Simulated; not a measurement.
A scan (energy against volume; even scaling of the relaxed cell, symmetry kept) gave these values. These are PBE (plane waves to 420 eV, PAW, scalar-relativistic) values and carry that method's errors.

The bulk modulus B₀ (third-order Birch-Murnaghan fit) comes out as 84.0 GPa and the pressure derivative B₀′ (fit) is 4.3. The equilibrium volume of the fit is 18.45 Å³/atom.

Task: Of these crystals, all scanned alike, which one is it?
A. hypothetical TaAs (CsCl type)
B. hypothetical Nb (diamond)
C. Si (space group Ia-3)

Result: C, Si (space group Ia-3). The others have, for the bulk modulus: TaAs 179 GPa, Nb 66.6 GPa

All were relaxed with their symmetry unable to fall. Nb is run without spin polarisation. Nb was placed on the diamond prototype; in this space group it isn't among the measured cells at hand, so it is a hypothetical phase, unless it forms under other conditions; the measured ambient cells at hand have space group No. 229. Spin-orbit coupling is left out. TaAs is run without spin polarisation. TaAs was placed on the CsCl prototype; in this space group it isn't among the measured cells at hand, so it is a hypothetical phase, unless it forms under other conditions. This is one of several known forms of Si; the measured ambient cells at hand have space group No. 227.

(Under strain, the slope of the energy per volume gives the stress and its curvature an elastic modulus.)
